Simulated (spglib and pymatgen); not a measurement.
Simulated powder pattern, Co Kα, λ = 1.79026 Å (kinematic, ideal powder, no thermal factors, no anomalous dispersion; the 14 strongest lines at most, above 1 %, up to 2θ = 90°):

```csv
2θ (°),I/Imax (%)
26.31,28
27.48,100
34.30,29
43.74,12
47.16,25
49.29,21
54.15,7.8
56.72,15
57.35,29
65.69,9.8
70.59,16
72.27,6.5
74.60,6.8
76.24,11
```

Task: To which candidate does the pattern belong?
(A) PbS, Cmcm (No. 63), a = 4.1599 Å, b = 11.9826 Å, c = 4.2793 Å, α = β = γ = 90.00°
(B) PbSe, Cmcm (No. 63), a = 4.3098 Å, b = 12.2679 Å, c = 4.4505 Å, α = β = γ = 90.00°
(C) PbI2, P-3m1 (No. 164), a = b = 4.6127 Å, c = 7.2570 Å, α = β = 90.00°, γ = 120.00°
(D) PbF4, I4/mmm (No. 139), a = b = 4.2935 Å, c = 7.8660 Å, α = β = γ = 90.00°

Result: D, PbF4, I4/mmm (No. 139), a = b = 4.2935 Å, c = 7.8660 Å, α = β = γ = 90.00°

Other candidates: PbSe, DFT-relaxed, Materials Project mp-1063670; PbI2, DFT-relaxed, Materials Project mp-22893; PbS, DFT-relaxed, Materials Project mp-1018115.

The structure is the DFT-relaxed one (GGA, GGA+U or r2SCAN) of Materials Project entry mp-341. Analysis: spglib and pymatgen, 0.01 Å.
